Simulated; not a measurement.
Here is the system:

SrO:
Space group Fm-3m (No. 225); a = b = c = 5.160 Å, α = β = γ = 90.00°

| atom | site | symmetry | x | y | z |
|---|---|---|---|---|---|
| Sr | 4b | m-3m | 0.5000 | 0.5000 | 0.5000 |
| O | 4a | m-3m | 0.0000 | 0.0000 | 0.0000 |
(The calculation used a cell of 2 atoms; values per cell refer to that cell.)

This is the r²SCAN-relaxed structure.

Q: All from the unnamed program at the r²SCAN level (PAW), unless another level is named. Estimate the electronic dielectric constant ε∞ (DFPT).

A: 3.52.

Q: Predict the static dielectric constant ε0 (ions relaxed, cell fixed).

A: 17.0.

Q: Next, the Bader charges?

A: Sr +1.53, O -1.53 e.

The cell was relaxed with r²SCAN under the symmetry of its start; phonons on a q-mesh show no instability. Scalar-relativistic: spin–orbit coupling is off unless named, which matters more the heavier the elements.

Potentials: the earlier of the program's two PAW sets. The files were generated under PBE; for other functionals the program regenerates the frozen cores, and for LDA and PBEsol the local potential too.
